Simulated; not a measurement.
CoPtO$_{2}$ (delafossite type, space group R-3m)

```
CoPtO2
1.0
    1.40441     0.81084     5.90540
   -1.40441     0.81084     5.90540
    0.00000    -1.62167     5.90540
Pt Co O
1 1 2
Direct
  0.00000   0.00000   0.00000
  0.50000   0.50000   0.50000
  0.11223   0.11223   0.11223
  0.88777   0.88777   0.88777
```

Scan: atom 1 (Pt, nearest neighbour O at 1.988 Å; its periodic images, 2.8 Å or more away, move with it) is displaced along Cartesian [111], direction (0.577, 0.577, 0.577) in Cartesian axes, by s. The other atoms stay.

These are PBEsol (plane waves to 420 eV, PAW, scalar-relativistic) values and carry that method's errors. k mesh 14×14×14 (Γ-centred), Fermi-Dirac smearing 0.05 eV. E stands for the smeared free energy. With partly filled bands, energies and forces of such displacements shift with the k mesh and the smearing. On this mesh the relaxed cell isn't quite at rest: it carries a pressure of 0.2 GPa (compression positive) at the zero of the scan. CoPtO2 is run without spin polarisation and with no Hubbard U. CoPtO2, usually written PtCoO2, is a known metallic delafossite; the cell here was built from the delafossite prototype, not from a measured one. CoPtO2 was relaxed with its symmetry unable to fall. Spin-orbit coupling is left out, though Pt is heavy. The zero of ΔE is the undisplaced structure.

The scan covers s from -0.400 to 0.400 Å in 11 points.

**Question.** Is the energy the same for equal positive and negative displacements?

**Answer.** Even: the same for both signs. With its periodic images moving along, the atom's site symmetry in this cell is -3m.

**Question.** What is the force constant k = d²E/ds² of this move at s = 0?

**Answer.** 13.7 eV/Å².

(For displaced atoms, the force is minus the slope of the energy, and its curvature is a force constant, which sets phonon frequencies.)
